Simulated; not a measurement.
A starting guess for PtC:

```yaml
crystal:
  lattice:
    - [0.00000, 2.37500, 2.37500]
    - [2.37500, 0.00000, 2.37500]
    - [2.37500, 2.37500, 0.00000]
  atoms:
    - { symbol: Pt, position: [0.00000, 0.00000, 0.00000] }
    - { symbol: C, position: [0.25000, 0.25000, 0.25000] }
```

### Question
What pressure does DFT-r²SCAN with PAW potentials find here?

### Answer
-7.7 GPa.

### Question
Cell and atoms are relaxed under the start's symmetry. What changes?

### Answer
The volume shrinks by 3.5 % and the energy changes by -12 meV/atom; space group F-43m. Structure at the end of this first relaxation, on a coarse k-mesh:
```yaml
crystal:
  lattice:
    - [0.00000, 2.34665, 2.34665]
    - [2.34665, 0.00000, 2.34665]
    - [2.34665, 2.34665, 0.00000]
  atoms:
    - { symbol: Pt, position: [0.00000, 0.00000, 0.00000] }
    - { symbol: C, position: [0.25000, 0.25000, 0.25000] }
```

The start of the workflow was typed in or built on a structure type; neither database checked (COD, Materials Project) lists it. Its standing as an ambient phase is unchecked. Symmetry was held in the r²SCAN relaxation; whether a distortion lowers the energy is not shown. The run is not spin-polarised. Its formation energy is positive at this level, so the cell may be metastable or incomplete. Spin–orbit coupling is left out wherever it is not named.

Potentials: the later of the program's two PAW sets.
